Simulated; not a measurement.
AuI:
Space group P4₂/ncm, origin choice 1 (No. 138); a = b = 4.313 Å, c = 14.125 Å, α = β = γ = 90.00°

```json
[
 {"atom": "Au", "site": "4c", "symmetry": "..2/m", "x": "0.2500", "y": "0.2500", "z": "0.2500"},
 {"atom": "I", "site": "4e", "symmetry": "2.mm", "x": "0.0000", "y": "0.5000", "z": "0.0987"}
]
```

Relaxed at zero pressure with plane-wave PAW r²SCAN+D4.

Task: The volume is raised by 3 % and shape and atoms relax at that volume. What pressure results, and how do the axes share the change?

Result: -0.4 GPa; a 0.9 %, b 0.9 %, c 1.2 %; the energy rises by 1 meV/atom.

Task: The gap sampled on the k-mesh is 1.79 eV before. And after?

Result: 1.88 eV.

Task: Give the new structure.

Result: 
Space group P4₂/ncm, origin choice 1 (No. 138); a = b = 4.3498 Å, c = 14.3007 Å, α = β = γ = 90.00°

```csv
atom,site,symmetry,x,y,z
Au,4c,..2/m,0.2500,0.2500,0.2500
I,4e,2.mm,0.0000,0.5000,0.1013
```

The phase is kept; no other phase was compared at this pressure.

Space group P4_2/ncm. The first step of the workflow began from a Materials Project structure, measured or hypothetical; the Crystallography Open Database files this formula in space group No. 138, but the cells were not matched. Its standing as an ambient phase is unchecked. The cell was relaxed with r²SCAN+D4 under the symmetry of its start; its stability against distortions is not shown here. Spin–orbit coupling is left out wherever it is not named.

Potentials: the later of the program's two PAW sets.
